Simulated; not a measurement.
YTiGe:
```xyz
6
Lattice="4.0611 0.0000 0.0000 0.0000 4.0611 0.0000 0.0000 0.0000 7.6850" Properties=species:S:1:pos:R:3 pbc="T T T"
Y      2.0305     0.0000     5.0534
Y      0.0000     2.0305     2.6316
Ge     2.0305     0.0000     1.8711
Ge     0.0000     2.0305     5.8139
Ti     0.0000     0.0000     0.0000
Ti     2.0305     2.0305     0.0000
```

Relaxed with PBE. Special points in fractions of this cell's reciprocal vectors: Γ (0.000, 0.000, 0.000); X (0.000, 0.500, 0.000); M (0.500, 0.500, 0.000); Z (0.000, 0.000, 0.500); R (0.000, 0.500, 0.500); A (0.500, 0.500, 0.500).

Task: List the band energies nearest the Fermi level at these points for PBE (plane waves, PAW).

Result: In eV from the Fermi level; about four levels below and three above (degenerate sets whole), none deeper than 8.9 eV; points with the same levels are listed once.

| k | below | above |
|---|---|---|
| Γ | -0.68 -0.28 -0.01 -0.01 | 0.88 1.52 1.52 |
| X | -1.44 -1.44 -0.47 -0.47 | 0.44 0.44 0.47 0.47 |
| M | -0.50 -0.50 -0.38 -0.38 | 0.17 0.17 1.68 1.68 |
| Z | -0.42 -0.22 -0.22 -0.15 | 0.25 1.96 1.96 |
| R | -1.40 -1.40 -0.53 -0.53 | 0.48 0.48 1.11 1.11 |
| A | -0.71 -0.71 -0.12 -0.12 | 0.01 0.01 1.74 1.74 |

Space group P4/nmm. The workflow started from an entry of the Crystallography Open Database (COD), which files this formula under 2 space groups. Whether it is the stable phase at ambient conditions was not checked. The cell was relaxed with PBE under the symmetry of its start; its stability against distortions is not shown here. The run is not spin-polarised. Spin–orbit coupling is left out wherever it is not named.

Potentials: the later of the program's two PAW sets.
